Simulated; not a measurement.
Data:

BaO:
Space group Fm-3m (No. 225); a = 5.4898 Å, b = 5.4898 Å, c = 5.4898 Å, α = 90.00°, β = 90.00°, γ = 90.00°

```json
[
 {"atom": "Ba", "site": "4a", "symmetry": "m-3m", "x": "0.0000", "y": "0.0000", "z": "0.0000"},
 {"atom": "O", "site": "4b", "symmetry": "m-3m", "x": "0.5000", "y": "0.5000", "z": "0.5000"}
]
```
(The calculation used a cell of 2 atoms; values per cell refer to that cell.)

This is the PBEsol-relaxed structure.

**Question.** All from plane-wave PAW PBEsol, unless another level is named. Estimate the Born charges (a third of the trace).

**Answer.** Ba +2.78, O -2.78 e.

**Question.** What about the electronic dielectric constant ε∞ (DFPT)?

**Answer.** 4.28.

Symmetry was held in the PBEsol relaxation. Spin–orbit coupling is left out wherever it is not named.

Potentials: the later of the program's two PAW sets.
